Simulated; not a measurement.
The elements of this relaxed trial crystal are hidden behind letters.

```
lattice vectors (Å)
   5.5406   -2.7723    0.0000
   5.5406    2.7723    0.0000
  -3.8464    0.0000    6.5326
fractional positions
X 0.3340 0.3340 0.7639
X 0.6660 0.6660 0.2361
X 0.9741 0.9741 0.1997
X 0.0259 0.0259 0.8003
Z 0.6496 0.6496 0.6384
Z 0.3504 0.3504 0.3616
Q 0.7994 0.7994 0.6086
Q 0.5406 0.5406 0.3837
Q 0.9348 0.4200 0.7637
Q 0.4200 0.9348 0.7637
Q 0.2006 0.2006 0.3914
Q 0.4594 0.4594 0.6163
Q 0.5800 0.0652 0.2363
Q 0.0652 0.5800 0.2363
Q 0.7486 0.2514 0.0000
Q 0.2514 0.7486 0.0000
```

The calculation used DFT PBE, scalar-relativistic, plane waves, PAW. Settings of the last relaxation (16-atom cell): 420 eV, 6×6×4 k points, Gaussian smearing of 0.02 eV, no spin polarisation.

| Property | Result |
| --- | --- |
| Space group | C2/m (No. 12) |
| Conventional cell | a = 11.081 Å, b = 5.545 Å, c = 7.581 Å, β = 120.5° |
| Volume per atom | 12.54 Å³ |
| Density | 7.58 g/cm³ |
| Formation energy | −3.184 eV/atom |
| Gap on the 6×6×4 mesh of the 16-atom cell | 3.92 eV |

Energies are uncorrected and count from the elements' standard states at the same level.

Task: X is a lanthanide, Z is a p-block element of period 3 and Q is a p-block element of period 2. Which elements are they?

Result: X = Lu, Z = Si, Q = O, so the formula is Lu2SiO5. Density times volume gives a mean mass of 7.58 × 12.54/1.6605 = 57.2 u per atom, and this set has 57.3 u. Around Lu on its first site lie 5 O at 2.18–2.27 Å, 1 O at 2.43 Å, 2 O at 2.96 Å and 3 Si at 3.15–3.29 Å; around Si lie 3 O at 1.65–1.68 Å, 1 O at 1.78 Å, 1 O at 2.03 Å, 1 Si at 2.89 Å and 3 Lu at 3.15–3.29 Å; O on a site of symmetry m has 1 Si at 1.78 Å, 1 Lu at 2.17 Å and 1 Lu at 2.43 Å; 4 more sites not described. Other sets within the hints have nearly the same mass, so mass alone doesn't settle it; this one was computed.

Kohn–Sham gaps at this level usually fall short of measured ones. A structure relaxed within its symmetry needn't be a true minimum.

Run times: 3 of the runs behind this (inputs of 16 atoms; 1 unconverged or failed) lasted 4.4 to 15 min of wall time each, on one thread of Intel Xeon Platinum 8375C (Ice Lake). Launch command: `dft run input.yaml --threads 1 --pin off --max-ram 2560MiB --backend cpu --events-out ev --progress --plain --runs-dir out`. The hosts were shared, so the times are rough. The program was a development build.
